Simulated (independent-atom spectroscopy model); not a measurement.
X-ray reflectivity of BN / Ta / GaN

Calculated: specular X-ray reflectivity by Parratt recursion with Névot-Croce roughness and Henke factors; no beam divergence or background; θ is the grazing angle of incidence, not 2θ. Photon energy 10000 eV; layers from the top.

| layer | density (g/cm³) | thickness (nm) | roughness of its top (nm) |
| --- | --- | --- | --- |
| BN | 2.07 | 36.7 | 0.71 |
| Ta | 14.61 | 42.8 | 0.26 |
| GaN | 6.15 | substrate | 0.13 |

(θ (°), log₁₀ R): (0.060, 0.00), (0.070, 0.00), (0.080, 0.00), (0.090, 0.00), (0.100, 0.00), (0.110, 0.00), (0.120, 0.00), (0.130, 0.00), (0.140, 0.00), (0.150, 0.00), (0.160, 0.00), (0.170, -0.01), (0.180, -0.05), (0.190, -0.11), (0.200, -0.06), (0.210, -0.05), (0.220, -0.07), (0.230, -0.11), (0.240, -0.15), (0.250, -0.15), (0.260, -0.13), (0.270, -0.12), (0.280, -0.14), (0.290, -0.17), (0.300, -0.22), (0.310, -0.26), (0.320, -0.27), (0.330, -0.27), (0.340, -0.29), (0.350, -0.33), (0.360, -0.42), (0.370, -0.55), (0.380, -0.69), (0.390, -0.80), (0.400, -0.86), (0.410, -0.89), (0.420, -0.93), (0.430, -1.01), (0.440, -1.13), (0.450, -1.27), (0.460, -1.38), (0.470, -1.47), (0.480, -1.52), (0.490, -1.55), (0.500, -1.54), (0.510, -1.51), (0.520, -1.51), (0.530, -1.59), (0.540, -1.77), (0.550, -1.98)

The reflectivity stays below one half from 0.35° on. Away from its ends the grid shows 3 minima deeper than 0.02 in log₁₀ R, and log₁₀ R is -2.0 at 0.55°.
